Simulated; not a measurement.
Input file for the unnamed code:

Unnamed-code input:
```yaml
crystal:
  lattice:
    - [0.0, 2.189148952, 2.189148952]
    - [2.189148952, 0.0, 2.189148952]
    - [2.189148952, 2.189148952, 0.0]
  atoms:
    - { symbol: Li, position: [0.0, 0.0, 0.0] }
kpoints:
  mp_grid: { grid: [16, 16, 16] }
hamiltonian:
  xc: r2scan
  pseudopotentials: { paw: { folder: ./paw }, kind: paw }
scf:
  occupations: { method: gaussian, width: 0.1 }
relax:
  f_tol: 0.01
  max_steps: 60
  cell: { stress_tol: 0.008 }
output: { eigenvalues: true }
```

Output (shortened):

```
Relaxation: its limit of steps is 60 (relax.max_steps)
Pseudopotentials: kind: paw
Pseudopotential: Li, paw, valence charge 3
Functional definition: r2SCAN
Crystal: 1 atoms, lattice volume = 20.982 Å³
Basis set: ecut = 500 eV, 531 PW (Γ), exchange–correlation on 96×96×96 points (64 copies of the dense FFT grid, shifted against one another)
Bands: 6, of which v1, the nominal top of the filled ones, is band 2 counted from 1 (1 counted from 0)
Symmetry: 48 space group operations
Space group: Fm-3m (ITA 225), of the structure as read, at distance tolerance 2.8e-5 Å
k-points: 145 of 4096
Initial density: superposition of atomic densities (chi_scale 0.1, normalization cell)
Initial wavefunctions: pseudopotential atomic-orbital guess
Eigensolver: davidson
Functional: x = r2scan, c = r2scan; τ floored in thin density (d = 2e-4 eV/Å³)
iter 1 solved again at ethr=1.39e-4 eV; its pass at ethr=3.10e-3 eV (dr2=4.18e-3 eV) is discarded
SCF iter   1: F=—  HF=-205.123093 eV  |F-HF|=—  |Δ(HF+E_count)|=         —  Δρ=4.02e-3  dr2=4.18e-3  dr2_τ=2.35e-4  ethr=1.39e-4  ⟨swp⟩=1.0  Hψ=9010  notcnv=0
all-band conjugate gradients solve this SCF's bands
preconditioner: auto → none
SCF iter   2: F=—  HF=-205.136646 eV  |F-HF|=—  |Δ(HF+E_count)|=   1.36e-2  Δρ=2.08e-3  dr2=1.09e-3  dr2_τ=3.13e-6  ethr=1.39e-4  ⟨swp⟩=3.0  Hψ=1737  notcnv=0
SCF iter   3: F=—  HF=-205.137929 eV  |F-HF|=—  |Δ(HF+E_count)|=   1.28e-3  Δρ=7.69e-5  dr2=1.22e-6  dr2_τ=2.43e-7  ethr=3.62e-5  ⟨swp⟩=2.0  Hψ=1008  notcnv=0
SCF iter   4: F=—  HF=-205.137931 eV  |F-HF|=—  |Δ(HF+E_count)|=   1.54e-6  Δρ=1.72e-5  dr2=2.58e-8  dr2_τ=1.37e-9  ethr=3.33e-9  ⟨swp⟩=5.8  Hψ=4959  notcnv=0
SCF iter   5: F=-205.137931 eV  HF=-205.137931 eV  |F-HF|=1.03e-9  |Δ(HF+E_count)|=   4.42e-8  Δρ=1.56e-6  dr2=6.62e-10  dr2_τ=4.34e-11  ethr=8.58e-10  ⟨swp⟩=1.0  Hψ=2409  notcnv=0
SCF 1 converged in 5 iterations: F = -205.137931 eV  dr2 = 6.62e-10
relax step   1: F+E_penalty+E_count = -205.13793089 eV  Δ(F+E_penalty+E_count) = +0.000e0 eV  max|allowed force component| = 0.000e0 eV/Å  Δτ_max = 0.0000 Å  P = -0.028 GPa  Ω = 20.982 Å³  (5 SCF iters, dr2 threshold 1.00e-7 eV, accepted)
density extrapolation: transplant  |δρ|_rms = 4.095e-3 e/Å³  SAD shift = 3.863e-4 e/Å³
Crystal: 1 atoms, lattice volume = 20.963 Å³
Initial density: handed on by an earlier stage of this run
Initial wavefunctions: those handed on with the density
iter 1 solved again at ethr=2.72e-10 eV; its pass at ethr=3.10e-3 eV (dr2=8.15e-9 eV) is discarded
SCF iter   1: F=—  HF=-205.137933 eV  |F-HF|=—  |Δ(HF+E_count)|=         —  Δρ=5.55e-6  dr2=7.97e-9  dr2_τ=3.44e-8  ethr=2.72e-10  ⟨swp⟩=2.1  Hψ=8678  notcnv=0
preconditioner: auto → none
SCF iter   2: F=—  HF=-205.137934 eV  |F-HF|=—  |Δ(HF+E_count)|=   3.97e-7  Δρ=3.20e-6  dr2=2.67e-9  dr2_τ=2.78e-11  ethr=2.66e-10  ⟨swp⟩=2.0  Hψ=1099  notcnv=0
SCF iter   3: F=-205.137934 eV  HF=-205.137934 eV  |F-HF|=9.98e-10  |Δ(HF+E_count)|=   2.81e-9  Δρ=5.03e-7  dr2=5.56e-11  dr2_τ=2.10e-11  ethr=6.43e-11  ⟨swp⟩=3.3  Hψ=2268  notcnv=0
SCF 2 converged in 3 iterations: F = -205.137934 eV  dr2 = 5.56e-11
relax step   2: F+E_penalty+E_count = -205.13793373 eV  Δ(F+E_penalty+E_count) = -2.844e-6 eV  max|allowed force component| = 0.000e0 eV/Å  Δτ_max = 0.0000 Å  P = -0.016 GPa  Ω = 20.963 Å³  energy of the carried Pulay correction = +1.653e-7 eV  (3 SCF iters, dr2 threshold 1.93e-9 eV, accepted)
density extrapolation: transplant  |δρ|_rms = 4.102e-3 e/Å³  SAD shift = 5.028e-4 e/Å³
Crystal: 1 atoms, lattice volume = 20.937 Å³
iter 1 solved again at ethr=2.08e-10 eV; its pass at ethr=3.10e-3 eV (dr2=6.23e-9 eV) is discarded
SCF iter   1: F=—  HF=-205.137935 eV  |F-HF|=—  |Δ(HF+E_count)|=         —  Δρ=5.36e-6  dr2=6.05e-9  dr2_τ=5.97e-8  ethr=2.08e-10  ⟨swp⟩=2.0  Hψ=8702  notcnv=0
preconditioner: auto → none
SCF iter   2: F=—  HF=-205.137935 eV  |F-HF|=—  |Δ(HF+E_count)|=   5.26e-7  Δρ=3.10e-6  dr2=2.17e-9  dr2_τ=4.24e-11  ethr=2.02e-10  ⟨swp⟩=2.0  Hψ=1099  notcnv=0
SCF iter   3: F=-205.137935 eV  HF=-205.137935 eV  |F-HF|=1.24e-9  |Δ(HF+E_count)|=   2.90e-9  Δρ=5.64e-7  dr2=5.09e-11  dr2_τ=3.07e-11  ethr=2.06e-11  ⟨swp⟩=1.7  Hψ=2573  notcnv=0
SCF 3 converged in 3 iterations: F = -205.137935 eV  dr2 = 5.09e-11
relax step   3: F+E_penalty+E_count = -205.13793519 eV  Δ(F+E_penalty+E_count) = -1.454e-6 eV  max|allowed force component| = 0.000e0 eV/Å  Δτ_max = 0.0000 Å  P = +0.000 GPa  Ω = 20.937 Å³  energy of the carried Pulay correction = +3.802e-7 eV  (3 SCF iters, dr2 threshold 6.17e-10 eV, accepted)
Crystal: 1 atoms, lattice volume = 20.937 Å³
Initial wavefunctions: pseudopotential atomic-orbital guess (no wavefunctions were taken with the density)
iter 1 solved again at ethr=4.08e-10 eV; its pass at ethr=3.10e-3 eV (dr2=1.23e-8 eV) is discarded
SCF iter   1: F=—  HF=-205.137935 eV  |F-HF|=—  |Δ(HF+E_count)|=         —  Δρ=5.72e-7  dr2=4.97e-11  dr2_τ=1.63e-11  ethr=4.08e-10  ⟨swp⟩=3.2  Hψ=9866  notcnv=0
preconditioner: auto → none
SCF iter   2: F=—  HF=-205.137935 eV  |F-HF|=—  |Δ(HF+E_count)|=  9.16e-10  Δρ=2.99e-7  dr2=1.75e-11  dr2_τ=8.51e-14  ethr=1.66e-12  ⟨swp⟩=2.0  Hψ=1098  notcnv=0
SCF iter   3: F=-205.137935 eV  HF=-205.137935 eV  |F-HF|=6.82e-13  |Δ(HF+E_count)|=  2.77e-11  Δρ=2.92e-8  dr2=8.82e-14  dr2_τ=1.72e-14  ethr=1.00e-12  ⟨swp⟩=2.3  Hψ=2667  notcnv=0
SCF 4 converged in 3 iterations: F = -205.137935 eV  dr2 = 8.82e-14
relax step   4: F+E_penalty+E_count = -205.13793482 eV  Δ(F+E_penalty+E_count) = +3.715e-7 eV  max|allowed force component| = 0.000e0 eV/Å  Δτ_max = 0.0000 Å  P = +0.000 GPa  Ω = 20.937 Å³  stress off target by 2.09e-4 GPa  SCF on the basis re-selected at this cell (its energy is not comparable with the rows above)  (3 SCF iters)
basis re-selected at this cell: Δ(F+E_penalty+E_count) = +3.715e-7 eV, ΔP = +0.000 GPa vs the last step
SCF converged after 3 iterations
Stability not checked (too_few_readings)
Free energy (F): -205.137935 eV
Harris-Foulkes:  -205.137935 eV  (|F-HF|=6.82e-13)
Internal energy: -205.135951 eV  (E = F + TS)
E sigma→0 (E₀):  -205.136943 eV
Entropy (-TS):   -0.001984 eV (-1.984 meV/atom)
Fermi energy:    0.926055 eV
--- Per-component energies (eV) ---
  E_band       = -94.915248
  E_kinetic    = 15.565504
  E_local      = -141.127082  (includes V_loc(G=0)·N_el)
  E_nonlocal   = -19.838926
  E_hartree    = 40.737566
  E_xc         = -7.815705
  E_vxc        = -11.062782  (∫ρ·V_xc dr)
  E_paw        = -24.752938  (= ΣΔE_a)
  E_vpaw       = -20.528589  (= ΣTr[D̂ρ^β])
  E_aug_tail   = 0.000130  (compensation charges beyond the density's cutoff)
  E_vtau       = 0.601365  (kinetic-family band-sum trace: ∫τ·v_τ [+ j·A + Jᵃ·Aᵃ] dr)
  E_ewald      = -67.904500
  E_smearing   = -0.001984  (= −TS)
  E_closure    = 0.000000  (closes the sum)
  Σ components = -205.137935   (vs F -205.137935, Δ=0.00e0)
  [band-id]    e_kinetic+e_local+e_nonlocal+2·e_hartree+e_vxc+e_vpaw+e_augmentation_tail+e_vtau = -94.915248   (vs E_band -94.915248, Δ=-1.47e-7)
--- Forces (eV/Å), atoms counted from 1 ---
  atom   1  Li     0.00000000     0.00000000     0.00000000
  max |Σ_I F_I| component: 0.0 eV/Å
--- Stress (GPa, compression-positive) ---
        0.000209       0.000000       0.000000
        0.000000       0.000209       0.000000
        0.000000       0.000000       0.000209
  P = ⅓ Tr σ = 0.0002 GPa (0.002 kbar)
  The stress holds the Pulay correction. Without it, at fixed plane waves, as pw.x and ABINIT print it: P = -0.0011 GPa
  The stress includes an estimate of the error left by incomplete SCF convergence (largest component  0.0000 GPa …
--- Band table (eV; the first three rows and the last of 145) ---
  k-point 0: bands = ["-47.1937", "-2.9325", "16.5058", "16.5058", "16.5058", "19.9785"]
  k-point 1: bands = ["-47.1931", "-2.8561", "15.5643", "16.3063", "16.3063", "19.4116"]
  k-point 2: bands = ["-47.1913", "-2.6270", "13.5943", "15.8805", "15.8805", "19.3893"]
  k-point 144: bands = ["-47.1713", "4.7074", "4.7074", "5.5905", "10.1830", "19.1834"]
  band table: 6 of 6 bands, residual norms ≤ 1.0e-3 eV
--- Relaxed structure (3 steps of the walk, 3 accepted, 1 SCFs on fresh bases) ---
  F+E_penalty+E_count = -205.13793482 eV   max|allowed force component| = 0.000e0 eV/Å   (the final SCF, on the basis selected at the relaxed cell)
to start a new deck from the relaxed geometry:
  cell:  # Å, volume = 20.9371 Å³
    - [0.0, 2.187570394791076, 2.187570394791076]
    - [2.187570394791076, 0.0, 2.187570394791076]
    - [2.187570394791076, 2.187570394791076, 0.0]
  atoms:
    - { symbol: Li, position: [0.0, 0.0, 0.0] }
```

Cost: around 9 core-seconds (rough) on shared cores.

The first step of the workflow began from a Materials Project structure, measured or hypothetical; the Crystallography Open Database files this formula in space group No. 225, but the cells were not matched. It is not the phase usual at ambient conditions (space group No. 229). Symmetry was held in the r²SCAN relaxation; its stability against distortions is not shown here.

Potentials: the earlier of the program's two PAW sets. The files were generated under PBE; for other functionals the program regenerates the frozen cores, and for LDA and PBEsol the local potential too.

The unnamed code is a plane-wave DFT program.
